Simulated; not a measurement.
# What moves the field gradients of Tl6SeI4?

Cell of run 1: a refined structure from the COD.

Space group P4/mnc (No. 128); a = 9.1780, c = 9.6750 Å.

| site | Wyckoff | site symmetry | x | y | z |
| --- | --- | --- | --- | --- | --- |
| Tl1 | 4e | 4.. | 0.5000 | 0.5000 | 0.3054 |
| Tl5 | 8h | m.. | 0.3905 | 0.1830 | 0.0000 |
| Se | 2b | 4/m.. | 0.5000 | 0.5000 | 0.0000 |
| I | 8g | ..2 | 0.1630 | 0.3370 | 0.2500 |

One atom of each set is listed.

Relaxed positions (PBE, cell held):

Tl1 (0.5000, 0.5000, 0.3072)
Tl5 (0.3902, 0.1824, 0.0000)
Se (0.5000, 0.5000, 0.0000)
I (0.1632, 0.3368, 0.2500)

All runs are DFT with the program (plane waves and PAW, scalar-relativistic unless spin–orbit coupling is named, Γ-centred meshes, Fermi–Dirac smearing where given) in this cell.

Run 1: PBE, atoms as given; 420 eV, 3×3×3 k-points, smearing 0.02 eV.
Run 2: PBE, atoms relaxed; 420 eV, 3×3×3 k-points, smearing 0.02 eV.
Run 3: r2SCAN, at the relaxed atoms; 500 eV, 3×3×3 k-points, smearing 0.02 eV.

```json
{"run": "1", "Tl1 V_zz (η)": "-21.9 (0.00)", "Tl5 V_zz (η)": "-13.36 (0.05)", "Se V_zz (η)": "3.26 (0.00)", "I V_zz (η)": "5.49 (0.40)"}
{"run": "2", "Tl1 V_zz (η)": "-21.4 (0.00)", "Tl5 V_zz (η)": "-13.38 (0.05)", "Se V_zz (η)": "3.22 (0.00)", "I V_zz (η)": "5.20 (0.45)"}
{"run": "3", "Tl1 V_zz (η)": "?", "Tl5 V_zz (η)": "?", "Se V_zz (η)": "?", "I V_zz (η)": "?"}
```

V_zz in 10²¹ V/m².

**Question.** Estimate the row of run 3.

**Answer.** Tl1: -22.4 (0.00); Tl5: -14.05 (0.06); Se: 3.45 (0.00); I: 4.55 (0.59). It lies nearest to run 2, from whose tensors on these sites it differs by 0.99 at most (largest principal value of the difference, on Tl1). Taken one at a time, the functional (r2SCAN with its higher cutoff) moves the tensors on these sites by up to 0.99 (largest principal value of the change, on Tl1), the positions of the atoms (as given or relaxed) by 0.51 (Tl1).

Leaving out spin–orbit coupling shifts gradients on Tl by a few per cent, and by more where contributions nearly cancel. With these PAW files V_zz is typically within 2 to 3 % of all-electron values, but misses above 10 % occur on I.

Time and hardware: 3 timed runs behind this (inputs of 22 atoms) took 66 s to 2.4 min of wall time each, on one thread of Intel Xeon Platinum 8488C (Sapphire Rapids). Launch command: `dft run input.yaml --threads 1 --pin off --max-ram 3072MiB --backend cpu --events-out ev --progress --plain --runs-dir out`. The hosts were shared, so the times are rough. The program was a development build.
